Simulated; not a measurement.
YN (rock salt), relaxed and computed with several functionals (plane waves, PAW).

```json
[
 {"functional": "r²SCAN", "a (Å)": "4.896", "gap (eV)": "0.58", "B₀ by P(V) fit (GPa)": "169"},
 {"functional": "PBEsol", "a (Å)": "?", "gap (eV)": "?", "B₀ by P(V) fit (GPa)": "?"},
 {"functional": "PBE", "a (Å)": "4.906", "gap (eV)": "0.21", "B₀ by P(V) fit (GPa)": "159"},
 {"functional": "HSE06", "a (Å)": "4.882", "gap (eV)": "1.08", "B₀ by P(V) fit (GPa)": "172"}
]
```

What belongs in the gaps?


- PBEsol, a (Å): 4.856
- PBEsol, gap (eV): 0.07
- PBEsol, B₀ by P(V) fit (GPa): 171

All cells were relaxed under the symmetry of their starts (and spin orders); stability against distortions was not tested throughout. Rows with no word on spin ran without spin polarisation. Spin–orbit coupling is left out wherever it is not named.

Potentials: the later of the program's two PAW sets.

The program is a plane-wave DFT code.
